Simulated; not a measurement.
The cell whose phonons are given is a generated cell of Rh: the first start was made by placing the elements on the sites of a structure type, and the end was not matched to a known phase here, so it may be hypothetical. Known forms of Rh include space group No. 225.

Phonons of a relaxed structure of Rh by density-functional perturbation theory (low response-accuracy setting, no LO–TO term) at Γ and zone-boundary points with q components 0 or ½ of the primitive reciprocal vectors. All values below come from r2SCAN (plane waves to 500 eV, PAW, scalar-relativistic). Γ-centred k-mesh 22×22×22, Fermi–Dirac smearing 0.05 eV. The values are rounded to 5 cm⁻¹; in metals and narrow-gap cells they move by 10 % and more with mesh and smearing.

```xyz
1
Lattice="-1.6274 1.6274 1.3276 1.6274 -1.6274 1.3276 1.6274 1.6274 -1.3276" Properties=species:S:1:pos:R:3 pbc="T T T"
Rh     0.0000     0.0000     0.0000
```

Space group I4/mmm (No. 139), AFLOW prototype A_tI2_139_a (A_a).

| q | wavenumbers (cm⁻¹; i marks imaginary) |
|---|---|
| Γ | 0 (×3) |
| N (½, 0, 0) | 115, 125, 215 |
| X (½, ½, 0) | 105i, 135, 225 |
| M (½, ½, ½) | 160 (×2), 185 |

It is dynamically unstable: imaginary modes at X (½, ½, 0) (105i cm⁻¹).

Following the mode at X (½, ½, 0): The pattern moves Rh by 1.00 (largest amplitude of each element, relative to the largest of all) and lowers the symmetry to Cmcm (No. 63) in a cell of 2 atoms. On relaxation it does not go back: it reaches P6₃/mmc (No. 194), hcp (Mg type), 0.17 eV/atom below the parent; volume -2.1 %.

Space group P6₃/mmc (No. 194); a = b = 2.7021 Å, c = 4.3548 Å, α = β = 90.00°, γ = 120.00°

| atom | site | symmetry | x | y | z |
|---|---|---|---|---|---|
| Rh | 2d | -6m2 | 0.6667 | 0.3333 | 0.2500 |

No spin polarisation in the result.
